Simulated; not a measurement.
ZrO2:
```yaml
crystal:
  lattice:
    - [10.40298, 0.00000, 0.00000]
    - [0.00000, 3.48651, 0.00000]
    - [0.00000, 0.00000, 3.77177]
  atoms:
    - { symbol: Zr, position: [0.88017, 0.75000, 0.75124] }
    - { symbol: Zr, position: [0.11983, 0.25000, 0.24876] }
    - { symbol: Zr, position: [0.61983, 0.25000, 0.25124] }
    - { symbol: Zr, position: [0.38017, 0.75000, 0.74876] }
    - { symbol: O, position: [0.21595, 0.75000, 0.38700] }
    - { symbol: O, position: [0.78405, 0.25000, 0.61300] }
    - { symbol: O, position: [0.28405, 0.25000, 0.88700] }
    - { symbol: O, position: [0.71595, 0.75000, 0.11300] }
    - { symbol: O, position: [0.47254, 0.75000, 0.25882] }
    - { symbol: O, position: [0.52746, 0.25000, 0.74118] }
    - { symbol: O, position: [0.02746, 0.25000, 0.75882] }
    - { symbol: O, position: [0.97254, 0.75000, 0.24118] }
```

Relaxed with r²SCAN. Special points in fractions of this cell's reciprocal vectors: Γ (0.000, 0.000, 0.000); X (0.500, 0.000, 0.000); S (0.500, 0.500, 0.000); Y (0.000, 0.500, 0.000); Z (0.000, 0.000, 0.500); U (0.500, 0.000, 0.500); R (0.500, 0.500, 0.500); T (0.000, 0.500, 0.500).

### Question
List the band energies nearest the valence-band maximum at these points for the unnamed program at the r²SCAN level (PAW).

### Answer
In eV from the valence-band maximum; about four levels below and three above (degenerate sets whole), none deeper than 8.9 eV; points with the same levels are listed once.

```
k                    below                above
-  -----------------------  -------------------
Γ   -0.41 -0.16 -0.03 0.00       4.80 4.88 5.15
X  -0.47 -0.47 -0.01 -0.01  4.93 4.93 5.03 5.03
S  -0.72 -0.72 -0.72 -0.72  4.55 4.55 4.55 4.55
Y  -0.89 -0.89 -0.75 -0.75  4.54 4.54 4.55 4.55
Z  -1.07 -1.07 -0.15 -0.15  4.64 4.64 4.93 4.93
U  -0.83 -0.83 -0.33 -0.33  4.64 4.64 4.95 4.95
R  -0.27 -0.27 -0.27 -0.27  5.58 5.58 5.58 5.58
T  -0.55 -0.55 -0.06 -0.06  5.57 5.57 5.60 5.60
```

Space group Pnma. The first step of the workflow began from a Materials Project structure, measured or hypothetical; the Crystallography Open Database copy checked does not list it. It is not the phase usual at ambient conditions (space group No. 14). The cell was relaxed with r²SCAN under the symmetry of its start; its stability against distortions is not shown here. The run is not spin-polarised. Spin–orbit coupling is left out wherever it is not named.

Potentials: the later of the program's two PAW sets.
